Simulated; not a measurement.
BIr:
```
CELL_PARAMETERS angstrom
      2.71356     0.00000     0.00000
      0.00000     2.71356     0.00000
      0.00000     0.00000     2.71356
ATOMIC_POSITIONS crystal
  Ir 0.00000 0.00000 0.00000
  B  0.50000 0.50000 0.50000
```

Relaxed with PBEsol. Special points in fractions of this cell's reciprocal vectors: Γ (0.000, 0.000, 0.000); X (0.000, 0.500, 0.000); M (0.500, 0.500, 0.000); R (0.500, 0.500, 0.500).

### Question
List the band energies nearest the Fermi level at these points for the unnamed program at the PBEsol level (PAW).

### Answer
In eV from the Fermi level; about four levels below and three above (degenerate sets whole), none deeper than 8.9 eV; points with the same levels are listed once.

```
k                          below                     above
-  -----------------------------  ------------------------
Γ  -7.34 -7.34 -1.40 -1.40 -1.40            1.33 1.33 1.33
X        -6.51 -4.96 -4.96 -1.07            0.95 7.15 7.15
M        -4.85 -4.85 -3.42 -3.42            0.57 3.49 3.99
R                          -3.18  0.73 0.73 5.04 5.04 5.04
```

Space group Pm-3m (CsCl type). The cell is a constructed one: a structure type filled with these elements; neither database checked (COD, Materials Project) lists it. Its standing as an ambient phase is unchecked. The PBEsol relaxation kept the symmetry of its start. At this level the phase is dynamically unstable (imaginary phonons). No spin polarisation was allowed. Scalar-relativistic: spin–orbit coupling is off unless named, which matters more the heavier the elements.

Potentials: the earlier of the program's two PAW sets. The files were generated under PBE; for other functionals the program regenerates the frozen cores, and for LDA and PBEsol the local potential too.
